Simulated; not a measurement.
EuP$_{2}$Os$_{2}$:
```yaml
crystal:
  lattice:
    - [-2.02735, 2.02735, 5.37832]
    - [2.02735, -2.02735, 5.37832]
    - [2.02735, 2.02735, -5.37832]
  atoms:
    - { symbol: Eu, position: [0.00000, 0.00000, 0.00000] }
    - { symbol: P, position: [0.64398, 0.64398, 0.00000] }
    - { symbol: P, position: [0.35602, 0.35602, 0.00000] }
    - { symbol: Os, position: [0.25000, 0.75000, 0.50000] }
    - { symbol: Os, position: [0.75000, 0.25000, 0.50000] }
```

Relaxed with r²SCAN. The run started spin-polarised and ended ferromagnetic. Special points in fractions of this cell's reciprocal vectors: Γ (0.000, 0.000, 0.000); X (0.000, 0.000, 0.500); P (0.250, 0.250, 0.250); N (0.000, 0.500, 0.000); M (0.500, 0.500, -0.500); S (0.286, 0.714, -0.286); S0 (-0.286, 0.286, 0.286); R (-0.071, 0.071, 0.500); G (0.500, 0.500, -0.071).

Task: List the band energies nearest the Fermi level at these points for r²SCAN in a plane-wave PAW code.

Result: In eV from the Fermi level; about four levels below and three above (degenerate sets whole), none deeper than 8.9 eV; points with the same levels are listed once.

| k | below | above |
|---|---|---|
| Γ ↑ | -0.49 -0.49 -0.42 -0.42 -0.16 | 0.12 2.25 2.45 |
| X ↑ | -0.42 -0.37 -0.32 -0.15 | 2.11 2.22 4.89 |
| P ↑ | -0.40 -0.40 -0.32 -0.16 | 2.17 2.17 5.11 |
| N ↑ | -0.46 -0.45 -0.38 -0.23 | 0.97 1.27 2.27 |
| M ↑ | -0.47 -0.47 -0.47 -0.38 -0.30 | 0.38 0.38 0.82 |
| S ↑ | -0.52 -0.52 -0.47 -0.46 -0.37 | 0.23 0.89 1.22 |
| R ↑ | -0.41 -0.34 -0.22 -0.13 | 2.13 2.18 4.68 |
| Γ ↓ | -1.46 -0.39 -0.35 -0.35 | 0.74 2.22 2.91 |
| X ↓ | -1.03 -1.00 -0.97 -0.82 | 2.07 2.19 5.11 |
| P ↓ | -1.18 -1.18 -1.01 -1.01 -0.85 | 2.14 2.14 5.29 5.29 |
| N ↓ | -2.86 -2.70 -1.77 -1.11 | 1.32 1.42 2.02 |
| M ↓ | -4.31 -4.31 -2.73 -0.31 -0.08 | 0.15 0.15 0.73 |
| S ↓ | -2.48 -2.42 -2.17 -0.09 | 0.72 1.50 2.17 |
| R ↓ | -1.06 -0.84 -0.69 -0.48 | 2.09 2.16 5.06 |

Space group I4/mmm. The workflow started from a Materials Project entry (that database holds measured and hypothetical structures alike); the Crystallography Open Database copy checked does not list it. Its standing as an ambient phase is unchecked. The r²SCAN relaxation kept the symmetry of its start; its stability against distortions is not shown here. The final state is ferromagnetic, the only order run, not a proven ground state. Caveat: open 4f shells can settle in a state that is not the lowest. Other orbital occupations within this spin state were not tried. No Hubbard U is applied. Spin–orbit coupling is left out wherever it is not named.

Potentials: the later of the program's two PAW sets.
